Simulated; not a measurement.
TiO₂:
Space group Pbca (No. 61); a = 5.119 Å, b = 9.170 Å, c = 5.440 Å, α = β = γ = 90.00°

| atom | site | symmetry | x | y | z |
|---|---|---|---|---|---|
| Ti | 8c | 1 | 0.1380 | 0.3711 | 0.4048 |
| O | 8c | 1 | 0.4647 | 0.2700 | 0.3907 |
| O | 8c | 1 | 0.3158 | 0.4897 | 0.1485 |

Relaxed at zero pressure with DFT-PBEsol with PAW potentials.

**Question.** The volume is raised by 9 % and shape and atoms relax at that volume. What pressure results, and how do the axes share the change?

**Answer.** -13.2 GPa; a 2.5 %, b 2.4 %, c 3.8 %; the energy rises by 46 meV/atom.

**Question.** The gap sampled on the k-mesh is 2.35 eV before. And after?

**Answer.** 2.53 eV.

**Question.** Give the new structure.

**Answer.** 
Space group Pbca (No. 61); a = 5.247 Å, b = 9.393 Å, c = 5.648 Å, α = β = γ = 90.00°

```tsv
atom	site	symmetry	x	y	z
Ti	8c	1	0.1267	0.3699	0.4186
O	8c	1	0.4591	0.2701	0.3943
O	8c	1	0.3237	0.4887	0.1453
```

The phase is kept; no other phase was compared at this pressure.

The PBEsol relaxation kept the symmetry of its start. The run is not spin-polarised.

Potentials: the earlier of the program's two PAW sets. The files were generated under PBE; for other functionals the program regenerates the frozen cores, and for LDA and PBEsol the local potential too.
